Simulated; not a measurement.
**RbC2N3: a ladder of calculations**

Cell of run 1: a structure deposited in the COD.

Space group Pbcm (No. 57); a = 8.5609, b = 6.6171, c = 7.6507 Å.

| site | Wyckoff | site symmetry | x | y | z |
| --- | --- | --- | --- | --- | --- |
| Rb | 4c | 2.. | 0.6863 | 0.2500 | 0.0000 |
| C5 | 4d | ..m | 0.3191 | 0.2683 | 0.2500 |
| C9 | 4d | ..m | 0.0733 | 0.1549 | 0.2500 |
| N13 | 4d | ..m | 0.9447 | 0.1460 | 0.2500 |
| N17 | 4d | ..m | 0.2180 | 0.1163 | 0.2500 |
| N21 | 4d | ..m | 0.4180 | 0.3836 | 0.2500 |

One atom of each set is listed.

Relaxed positions (PBE, cell held):

Rb (0.6821, 0.2500, 0.0000)
C5 (0.3172, 0.2693, 0.2500)
C9 (0.0660, 0.1439, 0.2500)
N13 (0.9286, 0.1424, 0.2500)
N17 (0.2175, 0.1217, 0.2500)
N21 (0.4203, 0.3883, 0.2500)

All runs are DFT with the program (plane waves and PAW, scalar-relativistic unless spin–orbit coupling is named, Γ-centred meshes, Fermi–Dirac smearing where given) in this cell.

Run 1: PBE, atoms as given; 420 eV, 4×4×4 k-points, smearing 0.02 eV.
Run 2: PBE, atoms relaxed; 420 eV, 4×4×4 k-points, smearing 0.02 eV.
Run 3: r2SCAN, at the relaxed atoms; 500 eV, 4×4×4 k-points, smearing 0.02 eV.
Run 4: PBE, gradients read without the response of the cores, at the relaxed atoms; 420 eV, 4×4×4 k-points, smearing 0.02 eV.
Run 5: PBE, at the relaxed atoms; 300 eV, 4×4×4 k-points, smearing 0.02 eV; this cutoff lies below the one recommended for these PAW files.

```json
{"run": "1", "Rb V_zz (η)": "1.57 (0.97)", "N13 V_zz (η)": "-5.97 (0.42)", "N21 V_zz (η)": "-4.91 (0.45)"}
{"run": "2", "Rb V_zz (η)": "2.41 (0.37)", "N13 V_zz (η)": "-3.96 (0.49)", "N21 V_zz (η)": "-3.52 (0.58)"}
{"run": "3", "Rb V_zz (η)": "2.52 (0.44)", "N13 V_zz (η)": "-3.93 (0.50)", "N21 V_zz (η)": "-3.43 (0.59)"}
{"run": "4", "Rb V_zz (η)": "2.35 (0.36)", "N13 V_zz (η)": "-3.87 (0.51)", "N21 V_zz (η)": "-3.42 (0.61)"}
{"run": "5", "Rb V_zz (η)": "?", "N13 V_zz (η)": "?", "N21 V_zz (η)": "?"}
```

V_zz in 10²¹ V/m²; 3 of the 6 sets of like atoms are followed.

(1) Estimate the row of run 5.

Answers

(1) Rb: 2.36 (0.36); N13: -3.55 (0.51); N21: -3.12 (0.62). It lies nearest to run 4, from whose tensors on these sites it differs by 0.32 at most (largest principal value of the difference, on N13). Taken one at a time, the positions of the atoms (as given or relaxed) move the tensors on these sites by up to 2.03 (largest principal value of the change, on N13), the cutoff by 0.41 (N13), the functional (r2SCAN with its higher cutoff) by 0.15 (Rb), the response of the cores by 0.10 (N21).

Without spin–orbit coupling (the program notes it for Rb) the gradients can shift by some per cent, and by up to a factor of two, as the program warns. The database positions were far from equilibrium, so the relaxed structure may not be the compound's real one. In runs 1, 3 the atoms aren't at the calculated equilibrium (largest force 10.0, 0.86 eV/Å). Run 1: The database positions are far from the calculated equilibrium, so these values describe the entry as written and may be far from the real compound's.

Cost: 5 timed runs behind this (inputs of 24 atoms) needed 66 s to 9.8 min of wall time each (median 1.8 min), on one thread of Arm Neoverse V2. Launch command: `dft run input.yaml --threads 1 --pin off --max-ram 3072MiB --backend cpu --events-out ev --progress --plain --runs-dir out`. The hosts were shared, so the times are rough. The program was a development build.
